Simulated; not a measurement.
A starting guess for NiO:

```
CELL_PARAMETERS angstrom
      1.47785     0.85324     4.82665
     -1.47785     0.85324     4.82665
      0.00000    -1.70648     4.82665
ATOMIC_POSITIONS crystal
  Ni 0.00000 0.00000 0.00000
  O  0.75000 0.75000 0.75000
  Ni 0.50000 0.50000 0.50000
  O  0.25000 0.25000 0.25000
```
Starting moments (μB, in the order of the atoms Ni O Ni O): 1.7 0.0 -1.7 0.0.

**Question.** What pressure does the unnamed program at the PBEsol level (PAW) find here?

**Answer.** -8.6 GPa.

**Question.** Cell and atoms are relaxed under the start's symmetry. What changes?

**Answer.** The volume shrinks by 4.2 % and the energy changes by -11 meV/atom; space group R-3m (from Fm-3m). Structure at the end of this first relaxation, on a 9×9×9 k-mesh:
```
CELL_PARAMETERS angstrom
      1.46188     0.84401     4.72557
     -1.46188     0.84401     4.72557
      0.00000    -1.68803     4.72557
ATOMIC_POSITIONS crystal
  Ni 0.00000 0.00000 0.00000
  O  0.75000 0.75000 0.75000
  Ni 0.50000 0.50000 0.50000
  O  0.25000 0.25000 0.25000
```

The cell lies within 0.08 Å of space group Fm-3m (rock salt), and the lower symmetry comes from the antiferromagnetic spin order, which shortens the cell along the stacking axis of the spins. The cell was relaxed with PBEsol under the symmetry of its start, as lowered by the spin order. The runs shown start from the moments given; the last run of the workflow is antiferromagnetic, chosen from 5 collinear starts compared at the relaxed cell (ties went to the first, and starts can fall back to one state), not a proven ground state. Textbook magnetic order: antiferromagnetic. No Hubbard U is applied.

Potentials: the earlier of the program's two PAW sets. The files were generated under PBE; for other functionals the program regenerates the frozen cores, and for LDA and PBEsol the local potential too.
